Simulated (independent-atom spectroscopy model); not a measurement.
CeGd₃: ion backscattering

Material: CeGd₃, density 7.986 g/cm³ (from a DFT-relaxed cell). Calculated for a thin film: kinematic factor at the mean atomic weight, Rutherford cross section in the laboratory frame with L'Ecuyer screening, area = atoms × cross section. Energy loss, isotope splitting and nuclear resonances are left out, resolution is ideal, and atoms about as light as the ion give no peak.

Conditions: 2 MeV ⁴He ions, scattering angle 170°.

```
energy (keV)  assignment  relative intensity  kinematic factor  cross section (b/sr)
        1786          Ce                27.4            0.8928                  4.37
        1808          Gd               100.0            0.9039                  5.31
```

Question: How do the shares of the listed intensity compare with the atomic fractions?

Answer: Gd: 78.5 % of the intensity, 75.0 % of the atoms; Ce: 21.5 % of the intensity, 25.0 % of the atoms. The Rutherford cross section grows roughly as Z².
